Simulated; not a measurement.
ZnIn₂O₄ in space group I-4 (No. 82; In on 2b, In on 2d, Zn on 2a, O on 8g), the unnamed program at the PBEsol level (PAW), all energies at zero smearing, with the estimated change up to a 700 eV cutoff added, with one set of potentials and settings (totals compare only within such a set). Cell of 7 atoms (2 In, 1 Zn, 4 O): -16574.463 eV.

| element | reference phase | E (eV/atom) |
|---|---|---|
| In | I4/mmm, 1 atoms in the cell | -5525.4724 |
| Zn | P6_3/mmc, 2 atoms in the cell | -3280.9105 |
| O | C2/m, 4 atoms in the cell, spin-polarised | -558.3609 |

Formation energy per atom, worked out: (-16574.463 − 2×(-5525.4724) − 1×(-3280.9105) − 4×(-558.3609))/7 = -1.309 eV/atom (-126 kJ per mol of atoms), at 0 K, without zero-point energy or fitted corrections.

The cell is a constructed one: a structure type filled with these elements; neither database checked (COD, Materials Project) lists it. Whether it is the stable phase at ambient conditions was not checked. Symmetry was held in the PBEsol relaxation; of distortions, only those at the zone centre were tested. The references are the lowest solids computed at this level, not always the standard phases (solids in place of the gases).

Potentials: the earlier of the program's two PAW sets. The files were generated under PBE; for other functionals the program regenerates the frozen cores, and for LDA and PBEsol the local potential too.
